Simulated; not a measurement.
SrMoO4 in space group I4_1/a (No. 88; Sr on 4a, Mo on 4b, O on 16f), PBE (plane waves, PAW). The conduction-band minimum lies at Γ, with 1 equivalent valley. Second derivatives d²E/dk² of the lowest band at one valley (eV·Å²), along Cartesian directions:

```tsv
direction	d²E/dk²
[100]	4.344
[010]	4.344
[001]	1.250
[110]	4.343
[101]	2.799
[011]	2.799
```

### Question
Find the principal effective masses, the density-of-states mass and the conductivity mass.

### Answer
Off-diagonal terms follow from H_xy = H[110] − (H_xx + H_yy)/2, and m*/mₑ = 7.620 eV·Å² over each eigenvalue: 1.8, 1.8, 6.1. One valley's DOS mass (m₁m₂m₃)^(1/3) = 2.7, conductivity mass 3/(Σ 1/mᵢ) = 2.3 mₑ.

### Question
What effective density of states Nc follows at 300 K for parabolic valleys?

### Answer
Nc = 2.509e19 × 1 × (2.7)^(3/2) ≈ 1.1e20 cm⁻³.

The workflow started from an entry of the Crystallography Open Database (COD, 298 K). Its standing as an ambient phase is unchecked. The PBE relaxation kept the symmetry of its start; its stability against distortions is not shown here. No spin polarisation was allowed. No Hubbard U is applied. Scalar-relativistic: spin–orbit coupling is off unless named, which matters more the heavier the elements.

Potentials: the later of the program's two PAW sets.

Edges and masses are those of Kohn–Sham bands, whose gap is no quasiparticle gap.
